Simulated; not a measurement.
## The Al–Au system

Computed with an electronic-structure code, DFT PBE, scalar-relativistic, plane waves, PAW. Settings: cutoff 420 eV, Γ-centred meshes spaced at most about 0.3 Å⁻¹, and about 0.25 Å⁻¹ or finer for metals (2π included), Gaussian smearing. No spin polarisation.

Formation energies are uncorrected and refer to the elements' standard structures at the same level.

All energies are static (0 K, no zero-point motion). The k mesh leaves some 4 meV/atom of noise in the energy of each metallic cell. Spin–orbit coupling, which can matter for Au, is left out.

Database cells and invented structures were relaxed alike (other known phases may be missing); the table has the lowest at each composition. Materials Project cells can be hypothetical. The lowest database cell of Au (-0.003) lies slightly below the reference, and the hull starts from that value.

| phase | lowest structure | reached from | V (Å³/atom) | ΔE_f (eV/atom) | above hull (eV/atom) | gap on mesh (eV) |
| --- | --- | --- | --- | --- | --- | --- |
| Al2Au | Fm-3m (No. 225) | a cell as deposited in COD | 18.6 | -0.434 | 0.000 | 0.00 |
| AlAu | Pnma (No. 62) | a Materials Project cell (its symmetry changed) | 17.7 | -0.404 | 0.000 | 0.00 |
| AlAu2 | Pnma (No. 62) | a Materials Project cell | 17.0 | -0.330 | 0.000 | 0.00 |
| Al3Au8 | R-3c (No. 167) | a Materials Project cell | 17.2 | -0.285 | 0.000 | 0.00 |
| AlAu3 | Im-3m (No. 229) | ordered superstructure of sc | 19.7 | -0.053 | 0.212 | 0.00 |
| AlAu4 | P2_13 (No. 198) | a Materials Project cell | 17.4 | -0.221 | 0.000 | 0.00 |

On the hull of the phases computed: Al2Au, AlAu, AlAu2, Al3Au8, AlAu4. The deepest is Al2Au at -0.434 eV/atom. Within 10 meV/atom of the hull, too near to call: Al3Au8.

AlAu3 in this cell would release 212 meV/atom by parting into 31.2 % AlAu4 + 68.8 % Al3Au8 (shares of atoms). Some structure types and database cells were kept out of the candidates from the start, so a known form may be missing.
